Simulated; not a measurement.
IrOs₃:
```xyz
4
Lattice="3.8336 0.0000 0.0000 0.0000 3.8336 0.0000 0.0000 0.0000 3.8336" Properties=species:S:1:pos:R:3 pbc="T T T"
Os     0.0000     1.9168     1.9168
Os     1.9168     1.9168     0.0000
Os     1.9168     0.0000     1.9168
Ir     0.0000     0.0000     0.0000
```

Relaxed with r²SCAN. Special points in fractions of this cell's reciprocal vectors: Γ (0.000, 0.000, 0.000); X (0.000, 0.500, 0.000); M (0.500, 0.500, 0.000); R (0.500, 0.500, 0.500).

Q: List the band energies nearest the Fermi level at these points for r²SCAN with spin–orbit coupling (plane waves, PAW).

A: In eV from the Fermi level; about four levels below and three above (degenerate sets whole), none deeper than 8.9 eV; points with the same levels are listed once.

| k | below | above |
|---|---|---|
| Γ | -0.30 -0.30 -0.30 -0.30 | 1.81 1.81 1.81 1.81 |
| X | -0.84 -0.84 -0.60 -0.60 | 0.53 0.53 1.20 1.20 |
| M | -0.17 -0.17 -0.08 -0.08 | 3.84 3.84 4.06 4.06 |
| R | -0.59 -0.59 -0.59 -0.59 -0.50 -0.50 | 1.70 1.70 1.76 1.76 1.76 1.76 |

Space group Pm-3m (Cu3Au type). The start of the workflow was typed in or built on a structure type; neither database checked (COD, Materials Project) lists it. Whether it is the stable phase at ambient conditions was not checked. The r²SCAN relaxation kept the symmetry of its start; its stability against distortions is not shown here. The run is not spin-polarised.

Potentials: the earlier of the program's two PAW sets. The files were generated under PBE; for other functionals the program regenerates the frozen cores, and for LDA and PBEsol the local potential too.
